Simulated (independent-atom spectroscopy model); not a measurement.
Simulated ion backscattering from a thin film (Rutherford cross sections with L'Ecuyer screening, mean atomic weights, no energy loss or resonances); ideal resolution, and atoms about as light as the ion give no peak. Conditions: 1 MeV ⁴He ions, scattering angle 170°.

Q: Which composition gives this spectrum?

| energy (keV) | relative intensity |
| --- | --- |
| 73 | 0.30 |
| 253 | 4.3 |
| 362 | 59.3 |
| 497 | 42.8 |
| 597 | 32.7 |
| 752 | 100.0 |

In this model the signal per atom, relative to the largest, is 0.00610 for the peak at 73, 0.0429 for the peak at 253, 0.0847 for the peak at 362, 0.171 for the peak at 497, 0.327 for the peak at 597, 1.00 for the peak at 752.

A. Na₂LiFePCO₇
B. Na₃Li₃Fe₂P₂C₂O₁₄
C. Na₅LiFe₂P₂C₂O₁₄
D. Na₁₀LiFe₂P₂C₂O₁₄

A: C. Assignments: 73 Li, 253 C, 362 O, 497 Na, 597 P, 752 Fe. Intensity over signal per atom gives Li 0.30/0.00610 ≈ 50, C 4.3/0.0429 ≈ 100, O 59.3/0.0847 ≈ 700, Na 42.8/0.171 ≈ 250, P 32.7/0.327 ≈ 100, Fe 100.0/1.00 ≈ 100, in the ratio 1 : 2 : 14 : 5 : 2 : 2.
